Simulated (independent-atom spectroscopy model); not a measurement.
**X-ray reflectivity of Si₃N₄ / Al₂O₃**

Model calculation of the specular X-ray reflectivity by Parratt recursion with Névot-Croce roughness and Henke factors; no beam divergence or background; θ is the grazing angle of incidence, not 2θ. Photon energy 17479.3 eV; layers from the top.

```
layer  density (g/cm³)  thickness (nm)  roughness of its top (nm)
Si₃N₄             2.82            1.98                       0.66
Al₂O₃             3.95       substrate                       0.66
```

(θ (°), log₁₀ R): (0.100, 0.00), (0.150, -0.96), (0.200, -1.86), (0.250, -2.46), (0.300, -2.97), (0.350, -3.44), (0.400, -3.88), (0.450, -4.29), (0.500, -4.65), (0.550, -4.91), (0.600, -5.08), (0.650, -5.22), (0.700, -5.35), (0.750, -5.49), (0.800, -5.65), (0.850, -5.84), (0.900, -6.04), (0.950, -6.27), (1.000, -6.51), (1.050, -6.78), (1.100, -7.07), (1.150, -7.39), (1.200, -7.72), (1.250, -8.08), (1.300, -8.46), (1.350, -8.87)

The reflectivity stays below one half from 0.15° on. Away from its ends the grid shows no minima deeper than 0.02 in log₁₀ R, and log₁₀ R is -8.9 at 1.35°.
